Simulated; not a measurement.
GaAs in space group P6_3mc (No. 186; Ga on 2b, As on 2b, Ga on 2a, As on 2a), PBEsol in a plane-wave PAW code, all energies at zero smearing, with the estimated change up to a 700 eV cutoff added, with one set of potentials and settings (totals compare only within such a set). Cell of 8 atoms (4 Ga, 4 As): -34227.397 eV.

```json
[
 {"element": "Ga", "reference phase": "Cmce, 4 atoms in the cell", "E (eV/atom)": "-3743.2031"},
 {"element": "As", "reference phase": "R-3m, 2 atoms in the cell", "E (eV/atom)": "-4813.0241"}
]
```

Formation energy per atom, worked out: (-34227.397 − 4×(-3743.2031) − 4×(-4813.0241))/8 = -0.311 eV/atom (-30 kJ per mol of atoms), at 0 K, without zero-point energy or fitted corrections.

The start of the workflow was typed in or built on a structure type; the Crystallography Open Database copy checked does not list it. It is not the phase usual at ambient conditions (space group No. 216). The PBEsol relaxation kept the symmetry of its start; of distortions, only those at the zone centre were tested. The references are the lowest solids computed at this level, not always the standard phases.

Potentials: the later of the program's two PAW sets.
